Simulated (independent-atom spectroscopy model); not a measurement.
Neutron scattering length density of La₄S₃N₂

Material: La₄S₃N₂, density 5.265 g/cm³ (from a DFT-relaxed cell). Calculated from tabulated bound coherent scattering lengths (real part) and cross sections, with absorption scaled as 1/v; nuclear scattering only.

Input settings:

```yaml
task: "neutron"
elements: ["La", "S", "N"]
counts: [4, 3, 2]
density: 5.265   # g/cm^3
wavelength: 10.0   # A
hydrogen: "none present"
```

Wavelength 10 Å.

| Item | Value |
| --- | --- |
| Scattering length density | 2.81 × 10⁻⁶ Å⁻² |
| Critical q | 0.0119 Å⁻¹ |
| Absorption coefficient | 1.07 cm⁻¹ |
| Incoherent coefficient | 0.0258 cm⁻¹ |
| N × coherent cross section (no crystal structure) | 0.276 cm⁻¹ |
| 1/e length, absorption and incoherent | 9.12 mm |
| X-ray scattering length density at Cu Kα (rₑNΣf₁, Henke) | 37.6 × 10⁻⁶ Å⁻² |
